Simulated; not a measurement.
## Two-dimensional strain map in Li3ClO

The calculation used DFT PBE, scalar-relativistic, plane waves, PAW. Cutoff 420 eV, Γ-centred 6×6×6 k-points, Gaussian smearing of 0.05 eV. No spin polarisation. Energies are free energies at this smearing, counted from the undisturbed cell; pressure is positive in compression.

The starting cell (as given, not relaxed at this level; it stands at -0.9 GPa, and it needn't be the usual structure):

```
Li Cl O
1.0
     3.90834    0.00000    0.00000
     0.00000    3.90834    0.00000
     0.00000    0.00000    3.90834
Li Cl O
3 1 1
Direct
  0.00000 0.50000 0.50000
  0.50000 0.00000 0.50000
  0.50000 0.50000 0.00000
  0.00000 0.00000 0.00000
  0.50000 0.50000 0.50000
```

The cell is strained by p along both x and y and by q along z, fractional coordinates fixed. Points are written (p, q).

Energy above the undisturbed cell in meV/atom (a dash: not computed):

```csv
p \ q,-0.030,-0.015,0.000,0.015,0.030
-0.030,10.6,6.8,4.7,?,5.1
-0.015,3.6,1.0,0.1,0.7,2.6
0.000,1.3,-0.2,0.0,1.7,?
0.015,3.1,2.6,3.8,?,?
0.030,8.4,8.9,11.1,14.7,19.5
```

Problem. Fill in the withheld energies.

Solution. (-0.030, 0.015): 4.3; (0.000, 0.030): 4.6; (0.015, 0.015): 6.5; (0.015, 0.030): 10.4.

Cost: 25 of the runs behind this (PBE single point; inputs of 5 atoms) needed 1.5 to 3.8 s of wall time each (median 2.6 s), on one thread (processor not recorded). Launch command: `dft run input.yaml --threads 1 --pin off --max-ram 1228MiB --backend cpu --events-out ev --progress --plain --runs-dir out`. The program was a development build.
